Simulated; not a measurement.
The relaxed structure here is a generated cell of Ru: the first start was made by placing the elements on the sites of a structure type, and the end was not matched to a known phase here, so it may be hypothetical. Known forms of Ru include space group No. 194.

One stationary structure of Ru. Space group Pm-3m (No. 221), simple cubic type. Computed with PBEsol (plane waves to 420 eV, PAW, scalar-relativistic).

```cif
data_Ru
_chemical_formula_sum 'Ru1'
_space_group_name_H-M_alt 'P 1'
_space_group_IT_number 1
_cell_length_a 2.48022
_cell_length_b 2.48022
_cell_length_c 2.48022
_cell_angle_alpha 90.000
_cell_angle_beta 90.000
_cell_angle_gamma 90.000
loop_
_space_group_symop_operation_xyz
  'x, y, z'
loop_
_atom_site_label
_atom_site_type_symbol
_atom_site_fract_x
_atom_site_fract_y
_atom_site_fract_z
_atom_site_occupancy
Ru1 Ru 0.00000 0.00000 0.00000 1
```

```json
{
  "volume_per_atom": "15.26 Å³",
  "band_gap": "zero (metallic)",
  "Density of states at the Fermi level": "about 1.4 states/eV/atom (0.05 eV Fermi–Dirac broadening, 19×19×19 k-mesh)",
  "shortest_distances": "Ru–Ru 2.48 Å",
  "k-mesh": "19×19×19"
}
```

Band energies at high-symmetry points (eV from the Fermi level; labels of this space group; no spin-orbit coupling), from −5 eV up to 1.4 eV:

| point | energies |
|---|---|
| Γ | – |
| X | -4.83 -4.65 -1.07 -1.07 -0.37 |
| M | -3.77 -0.52 -0.52 |
| R | -5.00 -5.00 -5.00 |

No spin polarisation in the result.

The run could not lose the symmetry of its start, so the end can be a saddle point.
